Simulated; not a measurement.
# Formation energy of PaTl (CuAu-type structure)

The computed numbers are results of PBEsol, scalar-relativistic (collinear spin) in a plane-wave PAW code at 420 eV, Γ-centred 10×10×6 mesh, 0.05 eV Gaussian smearing; PAW files: the program's generated set soft_2.

The cell came from substitution into a structure type; no database entry of this phase was matched, which doesn't show that none exists.

Symmetry: P4/mmm, No. 123, tetragonal system. The conventional cell has a = 3.213 Å, b = 3.213 Å, c = 4.753 Å, α = 90.00°, β = 90.00°, γ = 90.00°. Pa (site symmetry 4/mmm) is surrounded by 4 Pa at 3.21 Å and 8 Tl at 3.29 Å. Around Tl (site symmetry 4/mmm) lie 4 Tl at 3.21 Å and 8 Pa at 3.29 Å. (Shells end 15 % past the nearest neighbour.)

The elements were computed in their standard states with the same datasets, cutoff and functional (metals past bismuth relaxed, though not below 94.5 % of their measured volumes, the rest of the way estimated from pressure and bulk modulus). Absolute energies hang on the potentials; compare differences alone.

Energy of the relaxed cell (2 atoms, smearing extrapolated to zero): -24762.238 eV. Elements, in eV/atom: Pa -13466.883, Tl -11295.673.

What is the formation energy?

[-24762.238 − (1 × -13466.883 + 1 × -11295.673)] / 2 = 0.16 eV/atom, or 15 kJ per mole of atoms.

The value is for 0 K, without zero-point energy. A positive value means that this structure is unstable even against the elements at this level.

Scalar-relativistic only: spin–orbit splittings of the heavy atoms' levels are missing. The run wasn't fully tested for a lower electronic state. The starting moments died out; a magnetic state reached from other starts isn't excluded.

Run times: 5 of the runs behind this (inputs of 2 atoms) took 11 to 12 s of wall time each (median 11 s), on 4 threads (processor not recorded). The program was a development build.
